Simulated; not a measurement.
Values for one crystal, relaxed and computed with PBE in a plane-wave PAW code; other levels are named.

```yaml
volume_per_atom: 14.09 Å³
band_gap: 3.66 eV (indirect)
Formation energy from the elements (no fitted shifts): -2.93 eV/atom
Hole effective mass, band 3 of 3 at the edge: 0.35 along [100], 0.45 along [110], 0.49 along [111] (mₑ)
Hole effective mass, band 2 of 3 at the edge: 2.9 along [100], 1.1 along [110], 1.4 along [111] (mₑ)
Pressure derivative B′: 4.3
electron_effective_mass: 0.44, 0.44, 1.4 mₑ (principal values)
```

Task: Which of these materials gives this?
A. AgBr, rock salt
B. SiO2, CdI2 type
C. CaF2, fluorite
D. CaO, rock salt

Result: D, CaO, rock salt

Space group Fm-3m (rock salt). The cell was relaxed with PBE under the symmetry of its start. The references are the lowest solids computed at this level, not always the standard phases (solids in place of the gases).

Potentials: the later of the program's two PAW sets.
